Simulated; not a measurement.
Input and command of a calculation (plane waves; scalar-relativistic PAW potentials unless the input names others):

```yaml
crystal:
  lattice:
    - [3.820230597, 0.0, 0.0]
    - [0.0, 3.820230597, 0.0]
    - [0.0, 0.0, 3.820230597]
  atoms:
    - { symbol: Li, position: [0.0, 0.0, 0.0] }
    - { symbol: Ga, position: [0.5, 0.0, 0.5] }
    - { symbol: Ga, position: [0.0, 0.5, 0.5] }
    - { symbol: Ga, position: [0.5, 0.5, 0.0] }
basis:
  ecutwfc: 420
kpoints:
  mp_grid: { grid: [1, 1, 1] }
hamiltonian:
  xc: pbesol
scf:
  occupations: { method: fermi_dirac, width: 0.15 }
  max_iter: 75
output:
  forces: true
  eigenvalues: true
  stress: true
```

```bash
dft run input.yaml --threads 1 --pin off --max-ram 3072MiB --backend cpu --events-out ev --progress --plain --runs-dir out
```

Abridged log:
```
Basis set: ecut = 420 eV, 1045 PW (Γ), exchange–correlation on 54×54×54 points (8 copies of the dense FFT grid, shifted against one another)
Bands: 26, of which v1, the nominal top of the filled ones, is band 21 counted from 1 (20 counted from 0)
Symmetry: 48 space group operations
k-points: 1
SCF iter   1: F=—  HF=-11426.042573 eV  |F-HF|=—  |Δ(HF+E_count)|=         —  Δρ=1.80e-2  dr2=1.40e-1  ethr=1.77e-3  ⟨swp⟩=5.0  Hψ=94  notcnv=0
SCF iter   2: F=—  HF=-11426.024200 eV  |F-HF|=—  |Δ(HF+E_count)|=   1.84e-2  Δρ=1.20e-2  dr2=5.81e-2  ethr=3.33e-4  ⟨swp⟩=3.0  Hψ=58  notcnv=0
SCF iter   3: F=—  HF=-11426.028168 eV  |F-HF|=—  |Δ(HF+E_count)|=   3.97e-3  Δρ=4.73e-3  dr2=9.22e-3  ethr=1.38e-4  ⟨swp⟩=2.0  Hψ=40  notcnv=0
SCF iter   4: F=—  HF=-11426.023645 eV  |F-HF|=—  |Δ(HF+E_count)|=   4.52e-3  Δρ=7.90e-4  dr2=1.79e-4  ethr=2.20e-5  ⟨swp⟩=2.0  Hψ=47  notcnv=0
SCF iter   5: F=—  HF=-11426.023744 eV  |F-HF|=—  |Δ(HF+E_count)|=   9.87e-5  Δρ=1.25e-4  dr2=3.14e-6  ethr=4.27e-7  ⟨swp⟩=2.0  Hψ=43  notcnv=0
SCF iter   6: F=—  HF=-11426.023740 eV  |F-HF|=—  |Δ(HF+E_count)|=   3.56e-6  Δρ=1.19e-5  dr2=3.40e-8  ethr=2.38e-10  ⟨swp⟩=3.0  Hψ=122  notcnv=0
SCF iter   7: F=-11426.023740 eV  HF=-11426.023740 eV  |F-HF|=1.36e-9  |Δ(HF+E_count)|=   4.62e-8  Δρ=2.47e-6  dr2=2.10e-9  ethr=8.11e-11  ⟨swp⟩=3.0  Hψ=103  notcnv=0
SCF 1 converged in 7 iterations: F = -11426.023740 eV  dr2 = 2.10e-9
SCF converged after 7 iterations
Free energy (F): -11426.023740 eV
Harris-Foulkes:  -11426.023740 eV  (|F-HF|=1.36e-9)
Internal energy: -11425.605457 eV  (E = F + TS)
E sigma→0 (E₀):  -11425.814599 eV
Entropy (-TS):   -0.418283 eV (-104.571 meV/atom)
Fermi energy:    9.934616 eV
--- Forces (eV/Å), atoms counted from 1 ---
  atom   1  Li     0.00000000     0.00000000     0.00000000
  atom   2  Ga     0.00000000     0.00000000     0.00000000
  atom   3  Ga     0.00000000     0.00000000     0.00000000
  atom   4  Ga     0.00000000     0.00000000     0.00000000
--- Stress (GPa, compression-positive) ---
       18.783117       0.000000       0.000000
        0.000000      18.783117       0.000000
        0.000000       0.000000      18.783117
  P = ⅓ Tr σ = 18.7831 GPa (187.831 kbar)
```

Problem. Find the fault.

Solution. The fault is one k-point for a small cell (kpoints.mp_grid.grid: [12, 12, 12] → [1, 1, 1], the first being the value of the sound run). Setting it back cures it. The run converged all the same, with an energy at zero smearing 1.8 eV/atom above the reference's, pressure 18.78 GPa, largest force 0.000 eV/Å, no gap on the mesh, so convergence alone doesn't show that an input is right. A reference run on usual settings, whose relaxation ended at this geometry, converged, and the end of its own relaxation has pressure 10.00 GPa, largest force 0.000 eV/Å, no gap on the mesh (its cell was held, or driven to that pressure on purpose).

Time: 1.2 s on 1 thread of Intel(R) Xeon(R) Platinum 8259CL CPU @ 2.50GHz (Skylake/Cascade Lake), with other jobs on the host, peak memory 0.4 GiB.